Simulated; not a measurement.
**Stress against strain in WC**

```yaml
crystal:
  lattice:
    - [2.90050, 0.00000, 0.00000]
    - [-1.45025, 2.51191, 0.00000]
    - [0.00000, 0.00000, 2.82900]
  atoms:
    - { symbol: W, position: [0.00000, 0.00000, 0.00000] }
    - { symbol: C, position: [0.66667, 0.33333, 0.50000] }
```

Atom numbers follow the list: W1, C2.

Conventional cell: a = 2.901 Å, b = 2.901 Å, c = 2.829 Å, α = 90.00°, β = 90.00°, γ = 120.00°. Around W (atom 1) lie 6 C at 2.19 Å. C (atom 2) is surrounded by 6 W at 2.19 Å.

Structure: COD 2102244, as refined from experiment and not relaxed.

Spin–orbit coupling is left out, though it moves levels of the heavy atoms by tenths of an eV or more.

Level of theory: DFT, PBEsol, all-electron LAPW, scalar-relativistic.

The runs use a Γ-centred 13×13×12 k mesh, Fermi–Dirac smearing of 0.05 eV, basis error target 1 meV/atom, no spin polarisation.

The strain is applied along the Cartesian axes of the cell as listed (the other components stay zero). Fractional coordinates are held (clamped ions).

σ is the change of stress from the unstrained cell, whose pressure is -0.77 GPa (positive in compression); in σ tension is positive, so slopes are stress–strain coefficients at that pressure. In a metal the k mesh adds noise.

Only quantities that a quadratic follows smoothly over the whole series are listed; rougher ones are left out.

```tsv
εzz	σzz (GPa)	σxx (GPa)
-0.0300	-32.69	-5.93
-0.0200	-21.07	-3.79
0.0000	0.00	0.00
0.0100	9.37	1.75
0.0200	18.12	3.39
0.0300	26.38	4.89
```

Problem. Fit the series and read off the stiffness at zero strain.

Solution. Least-squares fits y = p0 + p1 x + p2 x² to the rows give σzz (GPa): p1 = 983, p2 = -3400; σxx (GPa): p1 = 180, p2 = -590. So C33 = 983 GPa and C13 = 180 GPa, for these axes.

Problem. One run, at εzz = -0.0100, is withheld. Predict its row.

Solution. The fits give -10.24, -1.84; the run gave -10.15, -1.84.

Run times: 7 timed runs behind this (inputs of 2 atoms) took 46 to 67 s of wall time each (median 58 s), on one thread of Arm Neoverse V1 or Arm Neoverse V2. Launch command: `dft run input.yaml --threads 1 --pin off --max-ram 3072MiB --backend cpu --events-out ev --progress --plain --runs-dir out`. The hosts were shared, so the times are rough. The program was a development build.
